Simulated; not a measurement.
**Computed properties of Ir**

Ir:
```
Ir
1.0
    0.00000     2.75311     2.75311
    2.75311     0.00000     2.75311
    2.75311     2.75311     0.00000
Ir
2
Direct
  0.00000   0.00000   0.00000
  0.25000   0.25000   0.25000
```

Space group Fd-3m (No. 227), diamond; conventional cell a = 5.506 Å, b = 5.506 Å, c = 5.506 Å, α = 90.00°, β = 90.00°, γ = 90.00°.

Method: the unnamed program at the PBEsol level (PAW). Structure relaxed to zero pressure with the same functional. Other levels are named where they apply.

### Cell and energy

- Volume per atom: 20.87 Å³
- Density: 15.30 g/cm³

### Electronic structure

Electronic character: metallic (no gap)
Density of states at the Fermi level: 1.0 states/eV per atom (mean over ±0.08 eV)
Gap with spin–orbit coupling: none (metallic)

### Mechanics

- Bulk modulus (Birch–Murnaghan fit): 206 GPa
- Pressure derivative B′: 4.9
- Elastic constants (relaxed ions, GPa): C11 = 206, C12 = 206, C44 = 52.6
- Mechanical stability: marginal (the smallest eigenvalue of C is near zero)

### Phonons

Highest zone-centre frequency: 216 cm^-1
Zone-centre stability: no imaginary mode at Γ

The start of the workflow was typed in or built on a structure type; neither database checked (COD, Materials Project) lists it. It is not the phase usual at ambient conditions (space group No. 225). Symmetry was held in the PBEsol relaxation. The run is not spin-polarised. As this level gives no gap, shear constants depend on the k-mesh and smearing (Fermi–Dirac, 0.1 eV here). As this level gives no gap, phonon frequencies hold no LO–TO term and depend on the k-mesh and smearing (Fermi–Dirac, 0.1 eV here). Spin–orbit coupling is left out wherever it is not named.

Potentials: the earlier of the program's two PAW sets. The files were generated under PBE; for other functionals the program regenerates the frozen cores, and for LDA and PBEsol the local potential too.
